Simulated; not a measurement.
### Question
Volume from PBEsol minus that from r²SCAN (% of the latter), each on its own relaxed cell (plane waves, PAW; no spin–orbit coupling, no Hubbard U), over 49 phases of the class «magnetic crystals»: what sign and size do you expect?

### Answer
Mean -4.5 %, median -3.7 %, mean absolute 4.5 %; eight in ten lie between -7.9 and -0.9 %, and 2 % are above zero.

Some cases that may be named, with their rank among the 49 from the lowest: Mn3ZnN, anti-perovskite -16.1 % (rank 1); V, diamond -16.0 % (rank 2); SrCo2P2, I4/mmm (P on 4e, Sr on 2a, Co on 4d) -3.7 % (rank 24); MnNi3, Cu3Au type -3.7 % (rank 25); AlNi3, Cu3Au type -0.6 % (rank 48); AgF2, Pbca (Ag on 4a, F on 8c) 0.8 % (rank 49). In the two lowest cases the functionals end in states of very unlike moment, though both ferromagnetic: 1.3 μB per Mn with PBEsol against 3.6 with r²SCAN in Mn3ZnN, and 1.8 against 3.1 μB per atom in V. Their differences are thus not those of one and the same magnetic state.

The phases are those computed here (of each formula those with measured values and the lowest at some level), not a balanced benchmark, and neither functional is the truth. Pairs that end in unlike spin orders or unlike minima (c/a over 6 % apart, 30 % for weakly bound crystals), magnets with 4f shells, solids of gases and phases set aside for tests are left out.

Moments are those of the spin orders computed, without U. Some of the phases are weakly bound layers, chains or molecules.

Spin orders computed, not proven ground states: Mn3ZnN, anti-perovskite with PBEsol ferromagnetic; Mn3ZnN, anti-perovskite with r²SCAN ferromagnetic; V, diamond with PBEsol ferromagnetic; V, diamond with r²SCAN ferromagnetic; MnNi3, Cu3Au type with PBEsol ferromagnetic; MnNi3, Cu3Au type with r²SCAN ferromagnetic; SrCo2P2, I4/mmm (P on 4e, Sr on 2a, Co on 4d) with PBEsol ferromagnetic; SrCo2P2, I4/mmm (Sr on 2a, Co on 4d, P on 4e) with r²SCAN ferromagnetic; AlNi3, Cu3Au type with PBEsol ferromagnetic; AlNi3, Cu3Au type with r²SCAN ferromagnetic; AgF2, Pbca (Ag on 4a, F on 8c) with PBEsol antiferromagnetic; AgF2, Pbca (Ag on 4a, F on 8c) with r²SCAN antiferromagnetic. Typed or built starts, not in the databases checked: V, diamond. Not the usual ambient phase: V, diamond. Standing as an ambient phase not checked: Mn3ZnN, anti-perovskite; MnNi3, Cu3Au type; SrCo2P2, I4/mmm (P on 4e, Sr on 2a, Co on 4d); SrCo2P2, I4/mmm (Sr on 2a, Co on 4d, P on 4e); AgF2, Pbca (Ag on 4a, F on 8c). Weakly bound layers, chains or molecules computed without a dispersion correction, so cells and soft constants are ill determined: AgF2, Pbca (Ag on 4a, F on 8c) with PBEsol; AgF2, Pbca (Ag on 4a, F on 8c) with r²SCAN. All cells were relaxed under the symmetry of their starts (and spin orders); stability against distortions was not tested throughout. Cells of antiferromagnets are given as chemical subcells. Scalar-relativistic: spin–orbit coupling is off unless named, which matters more the heavier the elements.

Potentials: the later of the program's two PAW sets.

The program is a plane-wave DFT code.
